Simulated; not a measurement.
A storage capacitor needs a fixed capacitance, and at a given film thickness the permittivity sets the area; how thin a film may be depends on its barriers, which grow with the gap.

The yardstick is sapphire. Film 5 nm, capacitance 10 fF, 0.6 V across it, a pillar 20 nm in diameter (0.0628 μm around).

Where the numbers come from: ε₀: r²SCAN, linear response, mean over directions (which differ by under 30 %); gap: HSE06, on its own or a semilocal cell; the largest Born charge: r²SCAN, a third of the trace, mean by element. Cells of the HSE06 gaps: its own cell for sapphire, 4H-ZnS, KZnF3; the r²SCAN cell for Ga3AlN4 (P-43m, cP8).

No claim is made that these are known or stable phases: Ga3AlN4 (P-43m, cP8). Spin–orbit coupling is left out unless named; it moves the gap of Ga3AlN4 (P-43m, cP8) by under 0.05 eV.

```csv
crystal,ε₀ (static),E_g (eV),largest Born charge (e)
"sapphire (α-Al2O3), reference",9.94,8.16,3.0
4H-ZnS,8.47,3.32,2.0
"Ga3AlN4 (P-43m, cP8)",9.36,3.63,2.6
KZnF3 (cubic perovskite),8.34,6.28,2.3
```

Working rules: C/A = 8.854 ε₀/t; height = C/(C/A)/perimeter; equivalent oxide thickness = 3.9 t/ε₀; charge = (C/A) × V, with 1 fF·V/μm² = 0.1 μC/cm².

### Question
From the table, find capacitance, pillar height, EOT and charge for 4H-ZnS.

### Answer

- C/A = 8.854 × 8.47/5 = 15.00 fF/μm²
- pillar height: 10/15.00/0.0628 = 11 μm
- EOT: 3.9 × 5/8.47 = 2.30 nm
- charge: 0.1 × 15.00 × 0.6 = 0.90 μC/cm²

### Question
Which order results for pillar height (lowest first)?

### Answer
The same steps for every row:

```tsv
crystal	capacitance (fF/μm²)	pillar height (μm)	EOT (nm)	charge (μC/cm²)
sapphire (α-Al2O3), reference	17.60	9.0	1.96	1.1
4H-ZnS	15.00	11	2.30	0.90
Ga3AlN4 (P-43m, cP8)	16.57	9.6	2.08	0.99
KZnF3 (cubic perovskite)	14.77	11	2.34	0.89
```

Ranking by pillar height, lowest first: sapphire (9.0 ± 0.90) ≈ Ga3AlN4 (P-43m, cP8) (9.6 ± 0.96) ≈ 4H-ZnS (11 ± 1.1) ≈ KZnF3 (11 ± 1.1). The ± follows from allowances picked for this note (ε₀ 8 %, 6 % for the model), carried to first order and added in quadrature; ≈ joins neighbours closer than their two ± added in quadrature. 0 of the 3 others clearly beat the reference on this figure.

ε₀ near a polar instability depends steeply on volume, functional and temperature; interfacial dead layers lower it in films, and curvature is ignored. HSE06 gaps come from coarse meshes and special points. Where several phases of a formula are at hand, those over 0.1 eV/atom above the lowest were not drawn (by r²SCAN where it compared them, else by the largest value; a layered or molecular lowest phase counts only with a dispersion term); other phases could lie lower still. Crystals of Pb, Bi, Tl or Hg, those whose gap spin–orbit coupling moves by over 0.3 eV, and those of Te, I or Sb with no such test at hand were not drawn. The rows are a sample and no shortlist: familiar crystals first, some related and some not, whatever their agreement with measurement; tables with many equal figures were not kept. Limits of the draw: gap over 2.8 eV, ε₀ of 8 to 250, no mode under 5 cm⁻¹; for ε, a gap over 0.5 eV at its level, values under 300, no layered crystals; no unfamiliar magnets, and cubic perovskites only if shown or known to be stable. As a rule kept out of such tables: 4f compounds, open-shell compounds run without a Hubbard term, cells found unstable in the tests at hand, cells close to a higher symmetry, and runs set to a pressure or over 12 % in volume from the crystal's fullest run.
